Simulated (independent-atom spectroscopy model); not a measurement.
LiFeCo₂O₆: ion backscattering

Material: LiFeCo₂O₆, density 4.36 g/cm³ (from a DFT-relaxed cell). Calculated for a thin film: kinematic factor at the mean atomic weight, Rutherford cross section in the laboratory frame with L'Ecuyer screening, area = atoms × cross section. Energy loss, isotope splitting and nuclear resonances are left out, resolution is ideal, and atoms about as light as the ion give no peak.

Conditions: 2 MeV ⁴He ions, scattering angle 170°.

```
energy (keV)  assignment  relative intensity  kinematic factor  cross section (b/sr)
         147          Li                0.28            0.0733               0.00533
         725           O                23.5            0.3625                0.0741
        1504          Fe                46.3            0.7520                 0.877
        1527          Co               100.0            0.7634                 0.947
```

Q: How do the shares of the listed intensity compare with the atomic fractions?

A: Co: 58.8 % of the intensity, 20.0 % of the atoms; Fe: 27.2 % of the intensity, 10.0 % of the atoms; O: 13.8 % of the intensity, 60.0 % of the atoms; Li: 0.2 % of the intensity, 10.0 % of the atoms. The Rutherford cross section grows roughly as Z².
